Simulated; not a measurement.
PtS2:
```
CELL_PARAMETERS angstrom
      1.71723     0.99144     4.88829
     -1.71723     0.99144     4.88829
      0.00000    -1.98288     4.88829
ATOMIC_POSITIONS crystal
  Pt 0.00240 0.00240 0.00240
  S  0.76064 0.76064 0.76064
  S  0.57026 0.57026 0.57026
```

Relaxed with LDA. Special points in fractions of this cell's reciprocal vectors: Γ (0.000, 0.000, 0.000); T (0.500, 0.500, 0.500); H2 (0.806, 0.194, 0.500); H0 (0.500, -0.194, 0.194); L (0.500, 0.000, 0.000); S0 (0.347, -0.347, 0.000); S2 (0.653, 0.000, 0.347); F (0.500, 0.000, 0.500).

Question: List the band energies nearest the Fermi level at these points for LDA (plane waves, PAW).

Answer: In eV from the Fermi level; about four levels below and three above (degenerate sets whole), none deeper than 8.9 eV; points with the same levels are listed once.

| k | below | above |
|---|---|---|
| Γ | -4.97 -4.97 -2.89 -0.53 -0.53 | 0.55 0.87 0.87 |
| T | -3.31 -1.92 -0.11 -0.11 | 0.45 0.45 3.48 |
| H2 | -3.69 -3.18 -2.73 -0.79 | 0.22 1.47 4.95 |
| L | -3.23 -2.52 -2.18 -1.46 | 0.21 1.12 3.43 |
| S0 | -3.50 -3.26 -3.16 -0.73 | 0.16 1.54 4.58 |
| F | -3.71 -2.78 -2.27 -2.19 | 0.30 2.01 4.54 |

Space group R3m. The cell is a constructed one: a structure type filled with these elements; neither database checked (COD, Materials Project) lists it. COD files the formula under space group No. 164. Its standing as an ambient phase is unchecked. The cell was relaxed with LDA under the symmetry of its start; its stability against distortions is not shown here. The run is not spin-polarised. A crystal of weakly bound layers computed without a dispersion correction: the cell and the soft elastic constants depend strongly on that. Spin–orbit coupling is left out wherever it is not named.

Potentials: the earlier of the program's two PAW sets. The files were generated under PBE; for other functionals the program regenerates the frozen cores, and for LDA and PBEsol the local potential too.
